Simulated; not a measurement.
A run. Input:

Input:
```yaml
crystal:
  lattice:
    - [6.8473018418, 3.9516729454, 0.0]
    - [-6.8473018418, 3.9516729454, 0.0]
    - [-0.0381735351, 0.0, 13.1818509974]
  atoms:
    - { symbol: Zn, position: [0.8470214024, 0.6721473455, 0.6735947166] }
    - { symbol: Zn, position: [0.1659395383, 0.8288742809, 0.9167823291] }
    - { symbol: S, position: [0.8408316078, 0.6684564905, 0.8583834296] }
    - { symbol: S, position: [0.1605572423, 0.8246345896, 0.0973111465] }
    - { symbol: Zn, position: [0.8469978662, 0.6748610983, 0.1661351465] }
    - { symbol: Mg, position: [0.166928922, 0.8350323617, 0.4197764707] }
    - { symbol: S, position: [0.8357548384, 0.6701334254, 0.3517565573] }
    - { symbol: S, position: [0.167744938, 0.8324154416, 0.6085370185] }
    - { symbol: Zn, position: [0.3291020698, 0.6725748921, 0.6734855669] }
    - { symbol: Zn, position: [0.6748610983, 0.8469978662, 0.8338648535] }
    - { symbol: S, position: [0.3344926797, 0.6760877456, 0.8582810499] }
    - { symbol: S, position: [0.6684564905, 0.8408316078, 0.1416165704] }
    - { symbol: Zn, position: [0.3239322126, 0.6739893106, 0.1661589683] }
    - { symbol: Zn, position: [0.6721473455, 0.8470214024, 0.3264052834] }
    - { symbol: S, position: [0.3315904206, 0.6693870389, 0.3513655105] }
    - { symbol: S, position: [0.6701334254, 0.8357548384, 0.6482434427] }
    - { symbol: Zn, position: [0.3285009706, 0.1529741563, 0.6737269382] }
    - { symbol: Zn, position: [0.6739893106, 0.3239322126, 0.8338410317] }
    - { symbol: S, position: [0.3335530417, 0.1529983521, 0.8595473287] }
    - { symbol: S, position: [0.6760877456, 0.3344926797, 0.1417189501] }
    - { symbol: Mg, position: [0.3250101658, 0.1543911966, 0.1665206084] }
    - { symbol: Zn, position: [0.6725748921, 0.3291020698, 0.3265144331] }
    - { symbol: S, position: [0.3333163755, 0.1697679824, 0.3571565903] }
    - { symbol: S, position: [0.6693870389, 0.3315904206, 0.6486344895] }
    - { symbol: Mg, position: [0.8350323617, 0.166928922, 0.5802235293] }
    - { symbol: Mg, position: [0.1543911966, 0.3250101658, 0.8334793916] }
    - { symbol: S, position: [0.8246345896, 0.1605572423, 0.9026888535] }
    - { symbol: S, position: [0.1529983521, 0.3335530417, 0.1404526713] }
    - { symbol: Zn, position: [0.8288742809, 0.1659395383, 0.0832176709] }
    - { symbol: Zn, position: [0.1529741563, 0.3285009706, 0.3262730618] }
    - { symbol: S, position: [0.8324154416, 0.167744938, 0.3914629815] }
    - { symbol: S, position: [0.1697679824, 0.3333163755, 0.6428434097] }
kpoints:
  mp_grid: { grid: [4, 4, 2] }
basis: { xc_grid: 2 }
hamiltonian:
  xc: pbe
  pseudopotentials: { kind: paw }
scf:
  occupations: { method: gaussian, width: 0.01 }
relax:
  f_tol: 0.01
  max_steps: 60
  cell: { stress_tol: 0.008 }
output: { eigenvalues: true }
```

Output (shortened):

```
Pseudopotential: Zn, paw, valence charge 12
Pseudopotential: S, paw, valence charge 6
Pseudopotential: Mg, paw, valence charge 10
Functional definition: PBE
Crystal: 32 atoms, lattice volume = 713.357 Å³
Basis set: ecut = 420 eV, 13987 PW (Γ), exchange–correlation on 108×108×180 points (8 copies of the dense FFT grid, shifted against one another)
Bands: 172, of which v1, the nominal top of the filled ones, is band 140 counted from 1 (139 counted from 0)
Symmetry: 2 space group operations
Space group: C2 (ITA 5), of the structure as read, at distance tolerance 8.9e-5 Å
k-points: 14 of 32 (time reversal used)
SCF 1 converged in 9 iterations: F = -61985.316541 eV  dr2 = 2.11e-8
relax step   1: F+E_penalty+E_count = -61985.31654068 eV  Δ(F+E_penalty+E_count) = +0.000e0 eV  max|allowed force component| = 1.571e-2 eV/Å  Δτ_max = 0.0000 Å  P = -0.019 GPa  Ω = 713.357 Å³  (9 SCF iters, dr2 threshold 1.00e-7 eV, accepted)
Crystal: 32 atoms, lattice volume = 713.305 Å³
Basis set: ecut = 420 eV, 13965 PW (Γ), exchange–correlation on 108×108×180 points (8 copies of the dense FFT grid, shifted against one another)
SCF 2 converged in 7 iterations: F = -61985.316765 eV  dr2 = 2.87e-9
relax step   2: F+E_penalty+E_count = -61985.31676520 eV  Δ(F+E_penalty+E_count) = -2.245e-4 eV  max|allowed force component| = 9.488e-3 eV/Å  Δτ_max = 0.0039 Å  P = -0.007 GPa  Ω = 713.305 Å³  energy of the carried Pulay correction = +1.427e-5 eV  (7 SCF …
Crystal: 32 atoms, lattice volume = 713.278 Å³
Basis set: ecut = 420 eV, 13969 PW (Γ), exchange–correlation on 108×108×180 points (8 copies of the dense FFT grid, shifted against one another)
SCF 3 converged in 8 iterations: F = -61985.316820 eV  dr2 = 2.96e-10
relax step   3: F+E_penalty+E_count = -61985.31681968 eV  Δ(F+E_penalty+E_count) = -5.449e-5 eV  max|allowed force component| = 4.129e-3 eV/Å  Δτ_max = 0.0016 Å  P = +0.002 GPa  Ω = 713.278 Å³  energy of the carried Pulay correction = +2.172e-5 eV  (8 SCF …
Crystal: 32 atoms, lattice volume = 713.278 Å³
SCF 4 converged in 6 iterations: F = -61985.316803 eV  dr2 = 3.70e-12
relax step   4: F+E_penalty+E_count = -61985.31680257 eV  Δ(F+E_penalty+E_count) = +1.712e-5 eV  max|allowed force component| = 4.129e-3 eV/Å  Δτ_max = 0.0000 Å  P = +0.002 GPa  Ω = 713.278 Å³  stress off target by 3.45e-3 GPa  SCF on the basis re-selected at …
SCF converged after 6 iterations
Free energy (F): -61985.316803 eV
Harris-Foulkes:  -61985.316803 eV  (|F-HF|=1.46e-11)
Internal energy: -61985.316803 eV  (E = F + TS)
E sigma→0 (E₀):  -61985.316803 eV
Fermi energy:    5.293186 eV
--- Per-component energies (eV) ---
  E_band       = -1687.741405
  E_kinetic    = 3586.804339
  E_local      = -34907.824852  (includes V_loc(G=0)·N_el)
  E_nonlocal   = 8215.464130
  E_hartree    = 14281.277279
  E_xc         = -3314.171476
  E_vxc        = -2169.468558  (∫ρ·V_xc dr)
  E_paw        = -32722.087094  (= ΣΔE_a)
  E_vpaw       = -4975.266538  (= ΣTr[D̂ρ^β])
  E_aug_tail   = -0.004358  (compensation charges beyond the density's cutoff)
  E_ewald      = -17124.774770
  E_smearing   =  0.000000  (= −TS)
  E_closure    = 0.000000  (closes the sum)
  Σ components = -61985.316803   (vs F -61985.316803, Δ=0.00e0)
--- Forces (eV/Å), atoms counted from 1 ---
  atom   1  Zn    -0.00087709    -0.00189173    -0.00113272
  atom   2  Zn    -0.00047469     0.00042507    -0.00412937
  atom   3  S      0.00049070     0.00092948     0.00088617
  atom   4  S      0.00019709    -0.00023384     0.00226703
  atom   5  Zn     0.00061399     0.00089056    -0.00007288
  atom   6  Mg     0.00027979     0.00012380     0.00176311
  atom   7  S     -0.00081006     0.00027671    -0.00027539
  atom   8  S      0.00013634     0.00018484    -0.00105722
  atom   9  Zn     0.00042485    -0.00008569     0.00012770
  atom  10  Zn    -0.00061399     0.00089056     0.00007288
  atom  11  S     -0.00085431     0.00032388     0.00052245
  atom  12  S     -0.00049070     0.00092948    -0.00088617
  atom  13  Zn    -0.00114011     0.00020005    -0.00056009
  atom  14  Zn     0.00087709    -0.00189173     0.00113272
  atom  15  S      0.00008761     0.00028946    -0.00002242
  atom  16  S      0.00081006     0.00027671     0.00027539
  atom  17  Zn    -0.00011534     0.00116254    -0.00022141
  atom  18  Zn     0.00114011     0.00020005     0.00056009
  atom  19  S      0.00057768    -0.00093781     0.00048051
  atom  20  S      0.00085431     0.00032388    -0.00052245
  atom  21  Mg     0.00080694    -0.00164381     0.00066731
  atom  22  Zn    -0.00042485    -0.00008569    -0.00012770
  atom  23  S     -0.00046385    -0.00001357     0.00003647
  atom  24  S     -0.00008761     0.00028946     0.00002242
  atom  25  Mg    -0.00027979     0.00012380    -0.00176311
  atom  26  Mg    -0.00080694    -0.00164381    -0.00066731
  atom  27  S     -0.00019709    -0.00023384    -0.00226703
  atom  28  S     -0.00057768    -0.00093781    -0.00048051
  atom  29  Zn     0.00047469     0.00042507     0.00412937
  atom  30  Zn     0.00011534     0.00116254     0.00022141
  atom  31  S     -0.00013634     0.00018484     0.00105722
  atom  32  S      0.00046385    -0.00001357    -0.00003647
  max |Σ_I F_I| component: 8.49e-8 eV/Å
--- Stress (GPa, compression-positive) ---
        0.000025       0.000000      -0.001510
        0.000000       0.001915       0.000000
       -0.001510       0.000000       0.002779
  P = ⅓ Tr σ = 0.0016 GPa (0.016 kbar)
--- Band table (eV; the first three rows and the last of 14) ---
  k-point 0: bands = ["-70.3765", "-70.3765", "-70.3428", "-70.3428", "-37.1350", "-37.1350", "-37.1336", "-37.1336", "-37.1276", "-37.1276", "-37.1073", "-37.1073", "-37.0956", "-37.0956", "-37.0942", "-37.0942", "-8.3627", "-8.1725", "-7.9012", "-7.7711", …
  k-point 1: bands = ["-70.3765", "-70.3765", "-70.3428", "-70.3428", "-37.1350", "-37.1350", "-37.1336", "-37.1336", "-37.1276", "-37.1276", "-37.1073", "-37.1073", "-37.0956", "-37.0956", "-37.0942", "-37.0942", "-8.3139", "-8.2608", "-7.8184", "-7.7827", …
  k-point 2: bands = ["-70.3765", "-70.3765", "-70.3428", "-70.3428", "-37.1350", "-37.1350", "-37.1336", "-37.1336", "-37.1276", "-37.1276", "-37.1073", "-37.1073", "-37.0956", "-37.0956", "-37.0942", "-37.0942", "-8.2775", "-8.0959", "-7.8664", "-7.8148", …
  k-point 13: bands = ["-70.3765", "-70.3765", "-70.3428", "-70.3428", "-37.1350", "-37.1350", "-37.1336", "-37.1336", "-37.1276", "-37.1276", "-37.1073", "-37.1073", "-37.0956", "-37.0956", "-37.0942", "-37.0942", "-8.0599", "-8.0210", "-7.9326", "-7.9297", …
--- Relaxed structure (3 steps of the walk, 3 accepted, 1 SCFs on fresh bases) ---
  F+E_penalty+E_count = -61985.31680257 eV   max|allowed force component| = 4.129e-3 eV/Å   (the final SCF, on the basis selected at the relaxed cell)
  cell:  # Å, volume = 713.2781 Å³
    - [6.845736514045401, 3.9501294558566817, 0.000664958273181896]
    - [-6.845736514045401, 3.9501294558566817, -0.000664958273181896]
    - [-0.03688468656163391, 0.0, 13.188557334446823]
  atoms:
    - { symbol: Zn, position: [0.8468995954860243, 0.672087220409955, 0.6738349884617598] }
    - { symbol: Zn, position: [0.165868932785234, 0.8289280203933962, 0.9166566789761275] }
    - { symbol: S, position: [0.8407305573368677, 0.6684109324792933, 0.8584697565910385] }
    - { symbol: S, position: [0.16059669330658444, 0.8246730145335482, 0.0971722909087059] }
    - { symbol: Zn, position: [0.8469525149005412, 0.6748122396615246, 0.16594276806066602] }
    - { symbol: Mg, position: [0.16691621042824242, 0.8352525418828658, 0.41991709323154197] }
    - { symbol: S, position: [0.8359254771265252, 0.6701756161044083, 0.3514918523860407] }
    - { symbol: S, position: [0.1677557008488878, 0.8323657941681499, 0.6086698329821502] }
    - { symbol: Zn, position: [0.329052084032623, 0.6725489976404062, 0.673905511537256] }
    - { symbol: Zn, position: [0.6748122396615246, 0.8469525149005412, 0.8340572319393342] }
    - { symbol: S, position: [0.33447432135012206, 0.6760609051567446, 0.8585614686779606] }
    - { symbol: S, position: [0.6684109324792934, 0.8407305573368676, 0.14153024340896178] }
    - { symbol: Zn, position: [0.3239370421970801, 0.6740431429541088, 0.1659950860823238] }
    - { symbol: Zn, position: [0.672087220409955, 0.8468995954860243, 0.32616501153824046] }
    - { symbol: S, position: [0.3313998402918404, 0.6695441500885967, 0.3511626992468891] }
    - { symbol: S, position: [0.6701756161044083, 0.8359254771265252, 0.6485081476139596] }
    - { symbol: Zn, position: [0.3285276432024772, 0.15301268128202672, 0.6740083698672336] }
    - { symbol: Zn, position: [0.6740431429541088, 0.32393704219708, 0.8340049139176765] }
    - { symbol: S, position: [0.33360399592216244, 0.1531134724245495, 0.8596865621039069] }
    - { symbol: S, position: [0.6760609051567446, 0.334474321350122, 0.1414385313220396] }
    - { symbol: Mg, position: [0.3249868989389666, 0.1543028342649906, 0.16637124667043426] }
    - { symbol: Zn, position: [0.6725489976404062, 0.3290520840326229, 0.32609448846274447] }
    - { symbol: S, position: [0.3332992484315204, 0.16974167976973548, 0.3569209691601066] }
    - { symbol: S, position: [0.6695441500885968, 0.3313998402918404, 0.6488373007531112] }
    - { symbol: Mg, position: [0.8352525418828659, 0.1669162104282424, 0.5800829067684583] }
    - { symbol: Mg, position: [0.15430283426499067, 0.3249868989389666, 0.833628753329566] }
    - { symbol: S, position: [0.8246730145335482, 0.1605966933065844, 0.9028277090912945] }
    - { symbol: S, position: [0.15311347242454953, 0.33360399592216244, 0.1403134378960932] }
    - { symbol: Zn, position: [0.8289280203933963, 0.16586893278523393, 0.08334332102387285] }
    - { symbol: Zn, position: [0.1530126812820267, 0.32852764320247724, 0.32599163013276655] }
    - { symbol: S, position: [0.83236579416815, 0.16775570084888783, 0.3913301670178502] }
    - { symbol: S, position: [0.1697416797697355, 0.33329924843152037, 0.6430790308398934] }
```

Cost: roughly 14 core-minutes on shared cores.

The start of the workflow was typed in or built on a structure type; neither database checked (COD, Materials Project) lists it. Whether it is the stable phase at ambient conditions was not checked. Symmetry was held in the PBE relaxation; its stability against distortions is not shown here.

Potentials: the later of the program's two PAW sets.

The program is a plane-wave DFT code.
